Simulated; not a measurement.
A run. Input:

Input:
```yaml
crystal:
  lattice:
    - [3.4898860645, 2.1470527983, 0.0]
    - [-3.4898860645, 2.1470527983, 0.0]
    - [-1.8057732054, 0.0, 6.8592304503]
  atoms:
    - { symbol: Ba, position: [0.8006974096, 0.8006974096, 0.75] }
    - { symbol: Ba, position: [0.1993025904, 0.1993025904, 0.25] }
    - { symbol: N, position: [0.1541312581, 0.5584892268, 0.544946627] }
    - { symbol: N, position: [0.8458687419, 0.4415107732, 0.455053373] }
    - { symbol: N, position: [0.5584892268, 0.1541312581, 0.955053373] }
    - { symbol: N, position: [0.4415107732, 0.8458687419, 0.044946627] }
kpoints:
  mp_grid: { grid: [11, 11, 6] }
basis: { xc_grid: 2 }
hamiltonian:
  xc: lda
  pseudopotentials: { kind: paw }
scf:
  occupations: { method: gaussian, width: 0.05 }
relax:
  f_tol: 0.002
  max_steps: 60
  cell: { stress_tol: 0.015 }
output: { eigenvalues: true }
```

Output (shortened):

```
Pseudopotential: Ba, paw, valence charge 10
Pseudopotential: N, paw, valence charge 5
Functional definition: SPW92
Crystal: 6 atoms, lattice volume = 102.792 Å³
Basis set: ecut = 420 eV, 1997 PW (Γ), exchange–correlation on 60×60×96 points (8 copies of the dense FFT grid, shifted against one another)
Bands: 26, of which v1, the nominal top of the filled ones, is band 20 counted from 1 (19 counted from 0)
Symmetry: 4 space group operations
Space group: C2/c (ITA 15), of the structure as read, at distance tolerance 4.7e-5 Å
k-points: 204 of 726
SCF 1 converged in 7 iterations: F = -13058.777917 eV  dr2 = 1.73e-8
relax step   1: F+E_penalty+E_count = -13058.77791710 eV  Δ(F+E_penalty+E_count) = +0.000e0 eV  max|allowed force component| = 1.736e-2 eV/Å  Δτ_max = 0.0000 Å  P = -0.068 GPa  Ω = 102.792 Å³  (7 SCF iters, dr2 threshold 1.00e-7 eV, accepted)
Crystal: 6 atoms, lattice volume = 102.744 Å³
SCF 2 converged in 6 iterations: F = -13058.777858 eV  dr2 = 3.86e-9
relax step   2: F+E_penalty+E_count = -13058.77785846 eV  Δ(F+E_penalty+E_count) = +5.863e-5 eV  max|allowed force component| = 3.931e-2 eV/Å  Δτ_max = 0.0119 Å  P = +0.093 GPa  Ω = 102.744 Å³  energy of the carried Pulay correction = +1.409e-4 eV  (6 SCF …
Crystal: 6 atoms, lattice volume = 102.758 Å³
SCF 3 converged in 9 iterations: F = -13058.778242 eV  dr2 = 2.80e-13
relax step   3: F+E_penalty+E_count = -13058.77824243 eV  Δ(F+E_penalty+E_count) = -3.253e-4 eV  max|allowed force component| = 3.489e-3 eV/Å  Δτ_max = 0.0036 Å  P = -0.001 GPa  Ω = 102.758 Å³  energy of the carried Pulay correction = +9.879e-5 eV  (9 SCF iters, accepted)
Crystal: 6 atoms, lattice volume = 102.780 Å³
Basis set: ecut = 420 eV, 1993 PW (Γ), exchange–correlation on 60×60×96 points (8 copies of the dense FFT grid, shifted against one another)
SCF 4 converged in 6 iterations: F = -13058.778210 eV  dr2 = 8.83e-11
relax step   4: F+E_penalty+E_count = -13058.77821029 eV  Δ(F+E_penalty+E_count) = +3.214e-5 eV  max|allowed force component| = 8.469e-4 eV/Å  Δτ_max = 0.0012 Å  P = -0.003 GPa  Ω = 102.780 Å³  energy of the carried Pulay correction = +3.516e-5 eV  (6 SCF …
Crystal: 6 atoms, lattice volume = 102.744 Å³
SCF 5 converged in 6 iterations: F = -13058.778315 eV  dr2 = 4.60e-11
relax step   5: F+E_penalty+E_count = -13058.77831503 eV  Δ(F+E_penalty+E_count) = -1.047e-4 eV  max|allowed force component| = 6.390e-3 eV/Å  Δτ_max = 0.0008 Å  P = +0.031 GPa  Ω = 102.744 Å³  energy of the carried Pulay correction = +1.419e-4 eV  (6 SCF …
Crystal: 6 atoms, lattice volume = 102.775 Å³
SCF 6 converged in 7 iterations: F = -13058.778229 eV  dr2 = 1.58e-13
relax step   6: F+E_penalty+E_count = -13058.77822936 eV  Δ(F+E_penalty+E_count) = -1.907e-5 eV  max|allowed force component| = 4.532e-4 eV/Å  Δτ_max = 0.0001 Å  P = -0.002 GPa  Ω = 102.775 Å³  energy of the carried Pulay correction = +4.952e-5 eV  (7 SCF iters, accepted)
Crystal: 6 atoms, lattice volume = 102.775 Å³
SCF 7 converged in 9 iterations: F = -13058.778156 eV  dr2 = 1.58e-16
relax step   7: F+E_penalty+E_count = -13058.77815634 eV  Δ(F+E_penalty+E_count) = +7.302e-5 eV  max|allowed force component| = 4.325e-4 eV/Å  Δτ_max = 0.0000 Å  P = -0.003 GPa  Ω = 102.775 Å³  stress off target by 3.72e-2 GPa  SCF on the basis re-selected at …
Crystal: 6 atoms, lattice volume = 102.769 Å³
SCF 8 converged in 6 iterations: F = -13058.778178 eV  dr2 = 1.59e-11
relax step   8: F+E_penalty+E_count = -13058.77817765 eV  Δ(F+E_penalty+E_count) = -2.131e-5 eV  max|allowed force component| = 1.074e-3 eV/Å  Δτ_max = 0.0003 Å  P = +0.002 GPa  Ω = 102.769 Å³  energy of the carried Pulay correction = +7.693e-6 eV  (6 SCF …
Crystal: 6 atoms, lattice volume = 102.769 Å³
SCF 9 converged in 9 iterations: F = -13058.778172 eV  dr2 = 8.79e-17
relax step   9: F+E_penalty+E_count = -13058.77817171 eV  Δ(F+E_penalty+E_count) = +5.939e-6 eV  max|allowed force component| = 1.069e-3 eV/Å  Δτ_max = 0.0000 Å  P = +0.002 GPa  Ω = 102.769 Å³  stress off target by 6.76e-3 GPa  SCF on the basis re-selected at …
SCF converged after 9 iterations
Stability not checked: this state was not tested for a lower state beside it, because too few of the mixer's solves of this state at the end of the SCF gave a …
Free energy (F): -13058.778172 eV
Harris-Foulkes:  -13058.778172 eV  (|F-HF|=9.09e-12)
Internal energy: -13058.774680 eV  (E = F + TS)
E sigma→0 (E₀):  -13058.776426 eV
Entropy (-TS):   -0.003492 eV (-0.582 meV/atom)
Fermi energy:    9.872204 eV
--- Per-component energies (eV) ---
  E_band       = -77.144800
  E_kinetic    = 858.455806
  E_local      = -1426.916358  (includes V_loc(G=0)·N_el)
  E_nonlocal   = 313.050411
  E_hartree    = 454.763296
  E_xc         = -570.315196
  E_vxc        = -573.923644  (∫ρ·V_xc dr)
  E_paw        = -10587.541085  (= ΣΔE_a)
  E_vpaw       = -157.337969  (= ΣTr[D̂ρ^β])
  E_aug_tail   = 0.000361  (compensation charges beyond the density's cutoff)
  E_ewald      = -2101.157123
  E_core_change = 0.885207  (= ΣΔE_core)
  E_smearing   = -0.003492  (= −TS)
  E_closure    = 0.000000  (closes the sum)
  Σ components = -13058.778172   (vs F -13058.778172, Δ=0.00e0)
--- Forces (eV/Å), atoms counted from 1 ---
  atom   1  Ba     0.00000000    -0.00093275     0.00000000
  atom   2  Ba     0.00000000     0.00093275     0.00000000
  atom   3  N      0.00088797     0.00106877    -0.00003770
  atom   4  N     -0.00088797    -0.00106877     0.00003770
  atom   5  N     -0.00088797     0.00106877     0.00003770
  atom   6  N      0.00088797    -0.00106877    -0.00003770
  max |Σ_I F_I| component: 8.67e-19 eV/Å
--- Stress (GPa, compression-positive) ---
        0.000207       0.000000      -0.006230
        0.000000       0.004912       0.000000
       -0.006230       0.000000       0.000831
  P = ⅓ Tr σ = 0.0020 GPa (0.020 kbar)
--- Band table (eV; the first three rows and the last of 204) ---
  k-point 0: bands = ["-17.6987", "-17.4914", "-12.2705", "-11.9962", "-3.2515", "-2.7205", "-2.7161", "-2.7083", "-2.6134", "-2.4953", "0.0147", "0.0355", "2.6310", "2.9220", "3.1065", "3.1631", "3.6582", "4.0536", "9.0372", "9.0566", "9.3652", "10.2791", …
  k-point 1: bands = ["-17.6855", "-17.5060", "-12.2512", "-12.0138", "-3.2174", "-2.7595", "-2.7176", "-2.7138", "-2.6035", "-2.5004", "0.0234", "0.0411", "2.6708", "2.8421", "2.8688", "3.4261", "3.6398", "4.0929", "9.0902", "9.1008", "9.3639", "10.1334", …
  k-point 2: bands = ["-17.6490", "-17.5454", "-12.1992", "-12.0622", "-3.1226", "-2.8551", "-2.7324", "-2.7260", "-2.5743", "-2.5161", "0.0420", "0.0520", "2.6545", "2.6595", "2.9076", "3.3476", "3.8532", "4.1322", "9.2067", "9.2454", "9.3543", "9.8168", …
  k-point 203: bands = ["-17.4892", "-17.4175", "-12.2461", "-12.1638", "-3.8369", "-3.4261", "-3.4152", "-3.2483", "-2.8570", "-2.6030", "0.2333", "0.2384", "2.5720", "3.0646", "3.1011", "4.0001", "4.0792", "4.4282", "7.6598", "9.6288", "10.7948", "10.8633", …
--- Relaxed structure (7 steps of the walk, 5 accepted, 2 SCFs on fresh bases) ---
  F+E_penalty+E_count = -13058.77817171 eV   max|allowed force component| = 1.069e-3 eV/Å   (the final SCF, on the basis selected at the relaxed cell)
  cell:  # Å, volume = 102.7690 Å³
    - [3.4797127196931013, 2.1526528653859462, -0.0037624344114397987]
    - [-3.4797127196931013, 2.1526528653859462, 0.0037624344114397987]
    - [-1.8079041205883952, 0.0, 6.861806822732749]
  atoms:
    - { symbol: Ba, position: [0.7996643320027716, 0.7996643320027716, 0.7500000000000001] }
    - { symbol: Ba, position: [0.2003356679972285, 0.20033566799722852, 0.25] }
    - { symbol: N, position: [0.1538586399274163, 0.558040360210877, 0.5451205491289267] }
    - { symbol: N, position: [0.846141360072584, 0.44195963978912345, 0.4548794508710733] }
    - { symbol: N, position: [0.5580403602108769, 0.1538586399274163, 0.9548794508710735] }
    - { symbol: N, position: [0.44195963978912345, 0.846141360072584, 0.04512054912892672] }
```

Cost: roughly 4 core-minutes on shared cores.

The workflow started from a Materials Project entry (that database holds measured and hypothetical structures alike); the Crystallography Open Database copy checked does not list it. Its standing as an ambient phase is unchecked. The cell was relaxed with LDA under the symmetry of its start; whether a distortion lowers the energy is not shown. Scalar-relativistic: spin–orbit coupling is off unless named, which matters more the heavier the elements.

Potentials: the later of the program's two PAW sets.

The program is a plane-wave DFT code.
